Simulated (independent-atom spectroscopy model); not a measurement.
## Simulated characterisation of Ni₃Ge

Density 9.384 g/cm³ (from a DFT-relaxed cell); formula mass 249 g/mol; mass fractions Ni 70.8 %, Ge 29.2 %.

**Core-loss edges.** Calculated core-loss signals from Born partial cross sections, each subshell integrated from its own tabulated edge; fine structure, white lines and giant resonances are missing. Listed are K, p, d and f edges from 35 to 3200 eV; where a pair is split by more than 0.35 of the window only the lower edge is given, and overlap of windows is ignored.

Conditions: 100 keV beam, collection semi-angle 20 mrad, window 100 eV.

| edge (eV) | assignment | relative intensity | cross section (b) |
| --- | --- | --- | --- |
| 66 | Ni M2,3 | 100.0 | 41100 |
| 121 | Ge M2,3 | 15.1 | 18600 |
| 853 | Ni L2,3 | 5.5 | 2270 |
| 1217 | Ge L2,3 | 0.72 | 889 |

**X-ray fluorescence.** Simulated primary fluorescence of a thick homogeneous sample (Sherman equation, xraylib cascade cross sections); no secondary enhancement or detector response. Only a fixed set of main lines is modelled (Kα, Kβ; from Sc Lℓ, Lη, Lα, Lβ1-4,6,15, Lγ1-3; from Gd Mα and Mβ, which are rough), and Siegbahn partners within 80 eV are merged at their weighted mean. Lines under 1 keV or 0.3 % are left out.

Conditions: 22.163 keV photons, incidence 45°, take-off 45° from the surface.

```tsv
energy (keV)	assignment	relative intensity	depth (μm)
7.472	Ni Kα1,2	100.0	8.1
8.265	Ni Kβ1,3	16.4	9.8
9.876	Ge Kα1,2	34.0	4.0
10.980	Ge Kβ1,3	6.1	5.0
```

The depth is the 1/e sampling depth of each line in this geometry.

**Electron-excited X-ray lines.** Calculated thin-foil intensities (RBEB ionisation, xraylib yields and rates) for an ideal detector. Only a fixed set of main lines is modelled (Kα, Kβ; from Sc Lℓ, Lη, Lα, Lβ1-4,6,15, Lγ1-3; from Gd Mα and Mβ, which are rough), and Siegbahn partners within 80 eV are merged at their weighted mean. Lines under 0.5 % are left out.

Conditions: 300 keV beam, spectrum up to 20 keV.

```
energy (keV)  assignment  relative intensity
       0.743       Ni Lℓ                 6.6
       0.760       Ni Lη                 1.7
       0.851    Ni Lα1,2                88.3
       0.868      Ni Lβ1                24.3
       0.940    Ni Lβ3,4                 4.7
       1.037       Ge Lℓ                 1.6
       1.068       Ge Lη                0.61
       1.188    Ge Lα1,2                32.7
       1.219      Ge Lβ1                13.8
       1.291    Ge Lβ3,4                 1.8
       7.472    Ni Kα1,2               100.0
       8.265    Ni Kβ1,3                13.6
       9.876    Ge Kα1,2                29.3
      10.980    Ge Kβ1,3                 4.2
```

**Photoelectron survey.** Simulated survey. Each area is atoms × Dirac-Hartree-Slater cross section × dipole angular factor (unpolarised light) × TPP-2M mean free path, with flat transmission and tabulated elemental binding energies, so there are no chemical shifts. The TPP-2M gap parameter is set to 0, which shortens the paths if the solid is an insulator. At this photon energy non-dipole terms are ignored and TPP-2M is extrapolated. Listed are full shells bound by more than 14 eV, with kinetic energy above 150 eV and area above 1 % of the strongest (a doublet is listed only if both partners pass the cuts on binding and kinetic energy, and then whole if its stronger partner passes 1 %); Auger lines and the 2s levels of N, O and F are left out, and shallow levels are bands in real solids.

Conditions: photon energy 5414.7 eV, 45° between source and analyser.

```csv
binding energy (eV),assignment,relative intensity
66.2,Ni 3p3/2,12.8
68.0,Ni 3p1/2,6.9
110.8,Ni 3s,17.0
120.8,Ge 3p3/2,8.1
124.9,Ge 3p1/2,4.4
180.1,Ge 3s,8.5
852.7,Ni 2p3/2,89.4
870.0,Ni 2p1/2,47.8
1008.6,Ni 2s,100.0
1217.0,Ge 2p3/2,52.6
1248.1,Ge 2p1/2,28.4
1414.6,Ge 2s,44.6
```
